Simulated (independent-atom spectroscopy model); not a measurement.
# X-ray reflectivity of TiSi₂ / GaAs / Nb₂O₅ / Si

Simulated: specular X-ray reflectivity by Parratt recursion with Névot-Croce roughness and Henke factors; no beam divergence or background; θ is the grazing angle of incidence, not 2θ. Photon energy 8047.8 eV; layers from the top.

| layer | density (g/cm³) | thickness (nm) | roughness of its top (nm) |
| --- | --- | --- | --- |
| TiSi₂ | 3.57 | 4.82 | 0.36 |
| GaAs | 4.69 | 1.98 | 0.66 |
| Nb₂O₅ | 4.37 | 11.9 | 0.66 |
| Si | 2.33 | substrate | 0.47 |

(θ (°), log₁₀ R): (0.100, -0.02), (0.150, -0.03), (0.200, -0.04), (0.250, -0.10), (0.300, -0.35), (0.350, -1.30), (0.400, -1.92), (0.450, -1.68), (0.500, -2.15), (0.550, -3.25), (0.600, -2.53), (0.650, -2.40), (0.700, -2.72), (0.750, -3.38), (0.800, -3.11), (0.850, -2.87), (0.900, -2.99), (0.950, -3.46), (1.000, -3.85), (1.050, -3.50), (1.100, -3.42), (1.150, -3.68), (1.200, -4.32), (1.250, -4.27), (1.300, -3.92), (1.350, -3.97), (1.400, -4.38), (1.450, -4.85), (1.500, -4.40), (1.550, -4.23), (1.600, -4.40), (1.650, -4.86), (1.700, -4.92), (1.750, -4.60), (1.800, -4.56), (1.850, -4.81), (1.900, -5.26), (1.950, -5.14), (2.000, -4.91), (2.050, -4.97), (2.100, -5.31), (2.150, -5.66), (2.200, -5.39), (2.250, -5.25), (2.300, -5.39), (2.350, -5.78), (2.400, -5.87), (2.450, -5.61), (2.500, -5.57), (2.550, -5.78)

The reflectivity stays below one half from 0.3° on. Away from its ends the grid shows 10 minima deeper than 0.02 in log₁₀ R, and log₁₀ R is -5.8 at 2.55°.
